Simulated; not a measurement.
Na (bcc (W type), Im-3m) at seven volumes, plane-wave PAW LDA, scaled uniformly. One row is withheld.

| V (Å³/atom) | P (GPa) |
|---|---|
| 30.295 | ? |
| 31.294 | 0.63 |
| 32.293 | 0.29 |
| 33.292 | 0.00 |
| 34.290 | -0.26 |
| 35.289 | -0.48 |
| 36.288 | -0.67 |

Question: Fit the shown pressures and predict the withheld one.

Answer: P = (3/2)B₀(x^(7/2) − x^(5/2))[1 + (3/4)(B′ − 4)(x − 1)] with x = (V₀/V)^(2/3). Least squares on the six rows gives V₀ = 33.281 Å³/atom, B₀ = 9.1 GPa, B′ = 3.75. At V = 30.295, x = 1.0647 and P = 1.02 GPa. The run itself gave 1.03 GPa.

The LDA relaxation kept the symmetry of its start; phonons on a q-mesh show no instability.

Potentials: the earlier of the program's two PAW sets. The files were generated under PBE; for other functionals the program regenerates the frozen cores, and for LDA and PBEsol the local potential too.
